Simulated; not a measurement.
Screening note. The energy that a pulse needs to warm a small volume, and the thermal time constant, scale with heat capacity per volume.

The yardstick is MgO. A cube of 10 nm edge is warmed by 100 K from 300 K, with the heat capacity held at its 300 K value. All rows have a gap.

Levels of theory: C_V, highest phonon, zero-point energy, vibrational entropy: LDA, harmonic phonons over the whole zone; volume per atom: LDA, relaxed cell.

Runs started from generated or typed cells of the structure named: MgO; sapphire. Over 15 meV/atom above the lowest phase of their formula at hand: polar orthorhombic HfO2 (21 meV/atom, r²SCAN), ZrO2 (17 meV/atom, r²SCAN). Spin–orbit coupling is left out unless named.

Model: share of the Dulong–Petit value = C_V/24.94; C per volume = C_V/(0.6022 V); energy = C per volume × edge³ × ΔT, with 1 nm³ = 10⁻²¹ cm³.

| crystal | C_V at 300 K (J/(K·mol of atoms)) | V (Å³/atom) | highest phonon (cm⁻¹) | zero-point energy (meV/atom) | vibrational entropy at 300 K (J/(K·mol of atoms)) | share of 3R (%) | C per volume (J/(K·cm³)) | energy (fJ) |
|---|---|---|---|---|---|---|---|---|
| polar orthorhombic HfO2 (Pca2₁) | 18.8 | 10.73 | 792 | 69 | 18.6 | 75 | 2.909 | 0.29 |
| HfSiO4 (I4₁/amd) | 16.7 | 10.50 | 1121 | 88 | 15.3 | 67 | 2.641 | 0.26 |
| α-cristobalite SiO2 | 14.9 | 14.01 | 1239 | 104 | 14.9 | 60 | 1.766 | 0.18 |
| BaZrS3 (Pnma) | 23.2 | 23.68 | 427 | 33 | 34.5 | 93 | 1.627 | 0.16 |
| MgO (rock salt), reference | 18.3 | 8.99 | 715 | 75 | 13.4 | 73 | 3.380 | 0.34 |
| sapphire (α-Al2O3) | 15.8 | 8.32 | 898 | 93 | 10.3 | 63 | 3.154 | 0.32 |
| ZrO2 (Pca2₁) | 18.7 | 10.96 | 795 | 71 | 16.8 | 75 | 1.558 | 0.16 |

Q: In one row the value of «C per volume (J/(K·cm³))» was worked out wrongly and carried along the row. Which row, and what follows once it is corrected?

A: The row of ZrO2 shows 1.558. From its own inputs, heat capacity per volume: 18.7/(0.6022 × 10.96) = 2.833 J/(K·cm³). Carried on: energy: 2.833 × 10³ × 100 × 10⁻⁶ = 0.28 fJ. The other rows agree with the rules.

With the correction: Ranking by heat capacity per volume, lowest first: BaZrS3 (1.627 ± 0.088), α-cristobalite SiO2 (1.766 ± 0.095), HfSiO4 (2.641 ± 0.14) ≈ ZrO2 (2.833 ± 0.15) ≈ polar orthorhombic HfO2 (2.909 ± 0.16), sapphire (3.154 ± 0.17) ≈ MgO (3.380 ± 0.18). The ± follows from allowances picked for this note (C_V 2 %, volume per atom 4 %, 3 % for the model), carried to first order and added in quadrature; ≈ joins neighbours closer than their two ± added in quadrature. At the edge of that rule, so that a last digit could turn the call: ZrO2 and HfSiO4; polar orthorhombic HfO2 and sapphire. On this figure 5 of 6 candidates do clearly better than the reference.

Constant-volume harmonic values; C_P is higher, by little in stiff crystals and by several percent in soft ones. Where several phases of a formula are at hand, those over 0.1 eV/atom above the lowest were not drawn (by r²SCAN where it compared them, else by the largest value; a layered or molecular lowest phase counts only with a dispersion term); other phases could lie lower still. Values belong to the structures named, which need not be the stable ones; other polymorphs differ. The rows are a sample and no shortlist: familiar crystals first, some related and some not, whatever their agreement with measurement; tables with many equal figures were not kept. Limits of the draw: crystals with a gap; no unfamiliar magnets, and cubic perovskites only if shown or known to be stable. As a rule kept out of such tables: 4f compounds, open-shell compounds run without a Hubbard term, cells found unstable in the tests at hand, cells close to a higher symmetry, and runs set to a pressure or over 12 % in volume from the crystal's fullest run.
